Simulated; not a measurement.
How far is this NbTe₂ from the hull?

Level of theory: DFT PBE, scalar-relativistic, plane waves, PAW. All cells share a 420 eV cutoff and Γ-centred k meshes spaced at most about 0.3 Å⁻¹ (about 0.25 or finer for metals, 2π included). No spin polarisation.

Formation energies are uncorrected and refer to the elements' standard structures at the same level.

Temperature and zero-point effects are left out. Weakly bound directions are ill-defined at this level, which has no dispersion term (Pmma, C2/m), and this can change margins and order among such cells. These runs have no spin–orbit coupling, which can matter for Te. The reference form of Te is held partly by dispersion forces, which this level lacks.

The competitors are the elements and 7 reference phases of this chemical system (from databases or known types: Nb2Te3, Nb3Te, Nb3Te4, Nb5Te4, NbTe, NbTe2, NbTe4), relaxed at the same level; other known phases may be missing.

The candidate was reached from: ordered vacancies on the cation sites of nickel arsenide.

```cif
data_structure
_symmetry_space_group_name_H-M 'P 1'
_symmetry_Int_Tables_number 1
_cell_length_a 6.0470
_cell_length_b 3.8195
_cell_length_c 7.7623
_cell_angle_alpha 90.000
_cell_angle_beta 90.000
_cell_angle_gamma 90.000
_cell_volume 179.28
loop_
_atom_site_label
_atom_site_type_symbol
_atom_site_fract_x
_atom_site_fract_y
_atom_site_fract_z
_atom_site_occupancy
Nb1 Nb 0.00000 0.00000 0.00000 1
Nb2 Nb 0.50000 0.00000 0.00000 1
Te1 Te 0.75000 0.00000 0.29749 1
Te2 Te 0.75000 0.50000 0.80075 1
Te3 Te 0.25000 0.50000 0.19925 1
Te4 Te 0.25000 0.00000 0.70251 1
```

Task: Is it stable, and against what?

Result: Not the lowest form: another structure of the same formula lies lower. Its formation energy is -0.344 eV/atom. The lowest competing phase at this composition is this:

```tsv
phase	space group	source	share of atoms	ΔE_f (eV/atom)
NbTe2	C2/m (No. 12)	COD	1.0000	-0.462
```

The candidate lies 118 meV/atom above this phase. The candidate matches no cell in the subsets of the Crystallography Open Database and the Materials Project at hand. It is metastable at best. Whether it is a true minimum wasn't tested by phonons.
